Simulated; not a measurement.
Consider the following.

SbO2:
```xyz
12
Lattice="6.1154 2.4621 0.0000 -6.1154 2.4621 0.0000 -1.2670 0.0000 5.3862" Properties=species:S:1:pos:R:3 pbc="T T T"
Sb    -0.9503     3.5069     4.0396
Sb    -0.3168     1.4174     1.3465
Sb     3.0577     1.2311     0.0000
Sb    -3.6912     1.2311     2.6931
O     -1.1959     2.8799     0.1854
O     -0.0711     2.0443     5.2008
O      0.5624     2.8799     2.5077
O     -1.8295     2.0443     2.8785
O      2.7847     2.6267     4.3536
O     -4.0518     2.2976     1.0325
O     -4.6853     2.6267     3.7256
O      3.4183     2.2976     1.6606
```

This is the PBE-relaxed structure. Tensor components refer to the Cartesian frame of this cell.

Task: All from the unnamed program at the PBE level (PAW), unless another level is named. Estimate the smallest direct gap on the standard path.

Result: 2.18 eV.

Task: What about the band gap?

Result: 2.02 eV (indirect).

Task: And the formation energy from the elements (no fitted shifts)?

Result: -124 kJ/mol of atoms.

Task: And the conduction-band minimum?

Result: off the standard path, at k = (0.328, -0.328, 0.021).

Space group C2/c. The first step of the workflow began from a Materials Project structure, measured or hypothetical; the Crystallography Open Database files this formula in space group No. 15, but the cells were not matched. Its standing as an ambient phase is unchecked. The PBE relaxation kept the symmetry of its start; its stability against distortions is not shown here. The references are the lowest solids computed at this level, not always the standard phases (solids in place of the gases). Scalar-relativistic: spin–orbit coupling is off unless named, which matters more the heavier the elements.

Potentials: the earlier of the program's two PAW sets.
